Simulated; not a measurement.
TiTe$_{2}$ (rutile), relaxed with r²SCAN (plane waves, PAW): a = b = 6.7240 Å, c = 3.8047 Å, α = β = γ = 90.00°.

| Quantity | Result |
|---|---|
| ΔH_f (eV/atom) | -0.69 |

Task: The same phase is relaxed and computed with PBE in the same code. What are the cell and these values now?

Result: a = b = 6.761 Å, c = 3.766 Å, α = β = γ = 90.00°.

- ΔH_f (eV/atom): -0.58

Constructed cells (a structure type filled with these elements, in neither database checked): TiTe2, rutile. All cells were relaxed under the symmetry of their starts (and spin orders); stability against distortions was not tested throughout. Named crystals with no word on spin ran without spin polarisation. Spin–orbit coupling is left out wherever it is not named.

Potentials: the earlier of the program's two PAW sets. The files were generated under PBE; for other functionals the program regenerates the frozen cores, and for LDA and PBEsol the local potential too.

The program is a plane-wave DFT code.

Formation energies count from the lowest solids of the elements computed at the same level, not from gases.
